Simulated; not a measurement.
MoSe2:
```xyz
6
Lattice="3.2771 0.0000 0.0000 -1.6385 2.8380 0.0000 0.0000 0.0000 12.7328" Properties=species:S:1:pos:R:3 pbc="T T T"
Mo     1.6385     0.9460     9.5496
Mo     0.0000     1.8920     3.1832
Se     0.0000     1.8920    11.2236
Se     1.6385     0.9460     1.5092
Se     1.6385     0.9460     4.8572
Se     0.0000     1.8920     7.8756
```

Relaxed with PBE+D3(BJ).

Problem. Give charges and volumes of the independent atoms from Bader basins, the unnamed program at the PBE+D3(BJ) level (PAW).

Solution. 

```csv
atom,Bader charge (e),Bader volume (Å³)
Mo1,+0.96,13.9
Se3,-0.48,22.6
```

Space group P6_3/mmc. The cell was relaxed with PBE+D3(BJ) under the symmetry of its start; phonons on a q-mesh show no instability. No spin polarisation was allowed.

Potentials: the later of the program's two PAW sets.
